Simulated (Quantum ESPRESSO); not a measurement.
```yaml
crystal:
  lattice:
    - [6.24660, 0.00000, 0.00000]
    - [0.00000, 6.36121, 0.00000]
    - [0.00000, 0.00000, 4.57360]
  atoms:
    - { symbol: Li, position: [0.23903, 0.19753, 0.74578] }
    - { symbol: Li, position: [0.76097, 0.80247, 0.74578] }
    - { symbol: Li, position: [0.73903, 0.30247, 0.25422] }
    - { symbol: Li, position: [0.26097, 0.69753, 0.25422] }
    - { symbol: Li, position: [0.26097, 0.30247, 0.25422] }
    - { symbol: Li, position: [0.73903, 0.69753, 0.25422] }
    - { symbol: Li, position: [0.76097, 0.19753, 0.74578] }
    - { symbol: Li, position: [0.23903, 0.80247, 0.74578] }
    - { symbol: Li, position: [0.00000, 0.50000, 0.79486] }
    - { symbol: Li, position: [0.50000, 0.00000, 0.20514] }
    - { symbol: Al, position: [0.00000, 0.00000, 0.22476] }
    - { symbol: Al, position: [0.50000, 0.50000, 0.77524] }
    - { symbol: O, position: [0.00000, 0.23320, 0.01470] }
    - { symbol: O, position: [0.00000, 0.76680, 0.01470] }
    - { symbol: O, position: [0.50000, 0.26680, 0.98530] }
    - { symbol: O, position: [0.50000, 0.73320, 0.98530] }
    - { symbol: O, position: [0.73723, 0.50000, 0.56906] }
    - { symbol: O, position: [0.26277, 0.50000, 0.56906] }
    - { symbol: O, position: [0.23723, 0.00000, 0.43094] }
    - { symbol: O, position: [0.76277, 0.00000, 0.43094] }
```
The geometry is a computed Materials Project entry, not a measured one. It is Li5AlO4 in Pmmn; whether this form has been observed was not checked. Stability against distortions was not tested. Forces on the atoms reach 0.27 eV/Å at this level.

A lattice sum over point charges, one formal value an element (Li +1, Al +3, O -2), with no Sternheimer factor, costs far less than a self-consistent run. Taken along the main axis of each site's self-consistent tensor, it gives:

```json
[
 {"site": "Li1 (atoms 1, 2, 3, 4, 5, 6, …)", "V along that axis, point charges (a.u.)": "0.043"},
 {"site": "Al (atoms 11, 12)", "V along that axis, point charges (a.u.)": "0.014"},
 {"site": "O1 (atoms 13, 14, 15, 16)", "V along that axis, point charges (a.u.)": "0.100"},
 {"site": "O2 (atoms 17, 18, 19, 20)", "V along that axis, point charges (a.u.)": "-0.054"}
]
```

**Question.** How do the values of PBE PAW (JTH datasets; density from pw.x of a modified build of Quantum ESPRESSO, gradients reconstructed from it by a script) compare?

**Answer.** 
```
site  Vzz, PAW (a.u.)  PAW over point charges
----  ---------------  ----------------------
Li1             0.025                     0.6
Al              0.105                     7.6
O1              0.147                     1.5
O2             -0.102                     1.9
```
  Cores are frozen. Against all-electron runs on small test molecules, this scheme's |Vzz| missed by +6 % on Li, −7 % on Al, −2 to +6 % on O.
